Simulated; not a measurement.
CaTiO3 (cubic perovskite), relaxed with LDA (plane waves, PAW): a = b = c = 3.804 Å, α = β = γ = 90.00°.

```
Quantity              Value
--------------------  -----
gap (eV)               1.88
ΔH_f (eV/atom)        -3.29
B₀ by P(V) fit (GPa)    205
K_Hill (GPa)            206
G_Hill (GPa)            117
ε∞                     6.28
Θ_D (K)                 796
```

Task: The same phase is relaxed and computed with PBEsol in the same code. What are the cell and these values now?

Result: a = b = c = 3.841 Å, α = β = γ = 90.00°.

- gap (eV): 1.89
- ΔH_f (eV/atom): -3.14
- B₀ by P(V) fit (GPa): 190
- K_Hill (GPa): 190
- G_Hill (GPa): 111
- ε∞: 6.28
- Θ_D (K): 777

Standing as an ambient phase not checked: CaTiO3, cubic perovskite. Unstable at this level: CaTiO3, cubic perovskite with LDA. All cells were relaxed under the symmetry of their starts (and spin orders); stability against distortions was not tested throughout. Rows with no word on spin ran without spin polarisation.

Potentials: the later of the program's two PAW sets.

The program is a plane-wave DFT code.

Formation energies count from the lowest solids of the elements computed at the same level, not from gases.
